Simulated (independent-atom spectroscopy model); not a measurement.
## Ti: photoelectron survey

Material: Ti, density 4.54 g/cm³ (nominal value). Peak areas are calculated for a homogeneous solid (computed cross sections, dipole angular factors, TPP-2M paths, tabulated binding energies of the elements, no chemical shifts). The TPP-2M gap parameter is set to 0, which shortens the paths if the solid is an insulator. Listed are full shells bound by more than 14 eV, with kinetic energy above 150 eV and area above 1 % of the strongest (a doublet is listed only if both partners pass the cuts on binding and kinetic energy, and then whole if its stronger partner passes 1 %); Auger lines and the 2s levels of N, O and F are left out, and shallow levels are bands in real solids.

Input settings:

```yaml
task: "xps"
elements: ["Ti"]
counts: [1]
density: 4.54   # g/cm^3
photon_energy: 1486.7   # eV
source_analyser_angle: 60   # deg
valence_electrons: 4
tpp_gap_parameter: 0.0   # eV
```

Conditions: photon energy 1486.7 eV, 60° between source and analyser.

```tsv
binding energy (eV)	assignment	relative intensity
32.6	Ti 3p	20.5
58.7	Ti 3s	12.3
453.8	Ti 2p3/2	100.0
460.2	Ti 2p1/2	51.4
560.9	Ti 2s	61.2
```
